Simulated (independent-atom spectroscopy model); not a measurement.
Simulated ion backscattering from a thin film (Rutherford cross sections with L'Ecuyer screening, mean atomic weights, no energy loss or resonances); ideal resolution, and atoms about as light as the ion give no peak. Conditions: 0.3 MeV ¹H ions, scattering angle 165°.

Problem. Which composition gives this spectrum?

```
energy (keV)  relative intensity
       168.8                0.32
       234.1                19.0
       278.0                21.3
       279.5               100.0
```

In this model the signal per atom, relative to the largest, is 0.0129 for the peak at 168.8, 0.0950 for the peak at 234.1, 0.853 for the peak at 278.0, 1.00 for the peak at 279.5.

A. LiCrFeO₄
B. LiCr₃Fe₂O₈
C. Li₄Cr₃FeO₈
D. LiCrFe₄O₈

Solution. D. Assignments: 168.8 Li, 234.1 O, 278.0 Cr, 279.5 Fe. Intensity over signal per atom gives Li 0.32/0.0129 ≈ 25, O 19.0/0.0950 ≈ 200, Cr 21.3/0.853 ≈ 25, Fe 100.0/1.00 ≈ 100, in the ratio 1 : 8 : 1 : 4.
